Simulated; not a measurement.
Ti2NTe2:
```yaml
crystal:
  lattice:
    - [3.30279, 0.00000, 0.00000]
    - [-1.65140, 2.86030, 0.00000]
    - [0.00000, 0.00000, 39.00000]
  atoms:
    - { symbol: Te, position: [0.33333, 0.66667, 0.42126] }
    - { symbol: Ti, position: [0.66667, 0.33333, 0.47389] }
    - { symbol: N, position: [0.00000, 0.00000, 0.50000] }
    - { symbol: Ti, position: [0.33333, 0.66667, 0.52611] }
    - { symbol: Te, position: [0.66667, 0.33333, 0.57874] }
```
The layer is periodic in x and y and isolated along z.

Relaxed with r²SCAN+D4. Special points in fractions of this cell's reciprocal vectors: Γ (0.000, 0.000, 0.000); M (0.500, 0.000, 0.000); K (0.333, 0.333, 0.000).

Q: List the band energies nearest the Fermi level at these points for r²SCAN+D4 (plane waves, PAW).

A: In eV from the Fermi level; about four levels below and three above (degenerate sets whole), none deeper than 8.9 eV; points with the same levels are listed once.

```
k                          below           above
-  -----------------------------  --------------
Γ        -4.42 -3.27 -0.22 -0.22  0.65 0.65 1.06
M        -2.52 -1.49 -0.52 -0.33  1.61 1.67 1.98
K  -4.44 -4.44 -3.71 -2.58 -2.58  0.34 0.64 0.64
```

Space group P-3m1 (M2XT2 MXene (fcc sites)-type). The layer was typed in or built on a layer type; whether it exists free-standing was not checked. Symmetry was held in the r²SCAN+D4 relaxation; its stability against distortions is not shown here. The workflow began spin-polarised and lost its moments. Spin–orbit coupling is left out wherever it is not named.

Potentials: the later of the program's two PAW sets.
